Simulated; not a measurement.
An input:

Input:
```yaml
crystal:
  lattice:
    - [3.6769098466, 0.0, 0.0]
    - [-1.8384549233, 3.1842973346, 0.0]
    - [0.0, 0.0, 8.42362]
  atoms:
    - { symbol: Y, position: [0.2802, 0.0, 0.3333333333] }
    - { symbol: Y, position: [0.0, 0.2802, 0.6666666667] }
    - { symbol: Y, position: [0.7198, 0.7198, 0.0] }
    - { symbol: N, position: [0.5111, 0.0, 0.8333333333] }
    - { symbol: N, position: [0.0, 0.5111, 0.1666666667] }
    - { symbol: N, position: [0.4889, 0.4889, 0.5] }
kpoints:
  mp_grid: { grid: [8, 8, 3] }
hamiltonian:
  xc: r2scan
  pseudopotentials: { kind: paw }
scf:
  occupations: { method: gaussian, width: 0.05 }
relax:
  f_tol: 0.02
  max_steps: 150
  cell: {}
output: { eigenvalues: true }
```

Task: How many symmetry operations and irreducible k-points will the run report?

Result: 6 operations, 25 of 192 k-points.

Task: With a cutoff of 500 eV, how many plane waves at Γ?

Result: 2551.

It took roughly 60 core-seconds on shared server cores.

The input is a made-up trigonal starting cell of YN, not rock salt. Relaxed with r²SCAN under the symmetry of its start, it ended in the rock-salt structure (Fm-3m). The counts above are for the starting cell and its symmetry. No spin polarisation was allowed.

Potentials: the later of the program's two PAW sets.

The program is a plane-wave DFT code.
